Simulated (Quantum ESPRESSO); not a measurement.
Y2SOF2 (changed cell): field gradients at the nuclei

```xyz
6
Lattice="4.1563 0.0000 0.0000 0.0000 4.1563 0.0000 0.0000 0.0000 5.8056" Properties=species:S:1:pos:R:3 pbc="T T T"
Y      2.0782     0.0000     4.2781
Y      0.0000     2.0782     1.5275
S      0.0000     0.0000     2.9028
O      2.0782     2.0782     2.9028
F      2.0782     2.0782     0.0000
F      0.0000     0.0000     0.0000
```
The cell was made here from a computed Materials Project entry: one of 2 O replaced by S, cell and atoms relaxed (PBE without dispersion, pw.x of a modified build of Quantum ESPRESSO, symmetry kept). The parent is YOF in P4/nmm; whether this form has been observed was not checked. The swapped cell is a model, not a known phase. Stability against distortions was not tested. The run has no spin polarisation.

Principal values are ordered |Vxx| ≤ |Vyy| ≤ |Vzz|, η = (Vxx − Vyy)/Vzz, and C_Q = eQVzz/h is given by its size. Cores are frozen. Against all-electron runs on small test molecules, this scheme's |Vzz| missed by −3 % on S, −2 to +6 % on O, −6 to +4 % (−29 % in KF) on F. Y had no test against all-electron runs. Static lattice: thermal averaging is not included.

Quadrupole moments taken as inputs (sizes, barn, from the tables of PySCF and pymatgen): ³³S 0.0678, ¹⁷O 0.0256.

Question: What do the calculations give at each independent site (field gradients by PBE PAW (JTH datasets; density from pw.x of Quantum ESPRESSO, gradients reconstructed from it by a script), 22.5 Ha, k-mesh 6×6×4 through Γ)?

Answer: 
```
site            site symmetry  Vzz (a.u.)   η_Q  ∣C_Q∣ (MHz)
--------------  -------------  ----------  ----  -----------
Y (atoms 1, 2)            2mm      -0.528  0.15            –
S (atom 3)               -4m2       0.100  0.00   1.59 (³³S)
O (atom 4)               -4m2       0.058  0.00   0.35 (¹⁷O)
F1 (atom 5)              -4m2      -0.187  0.00            –
F2 (atom 6)              -4m2      -0.228  0.00            –
```
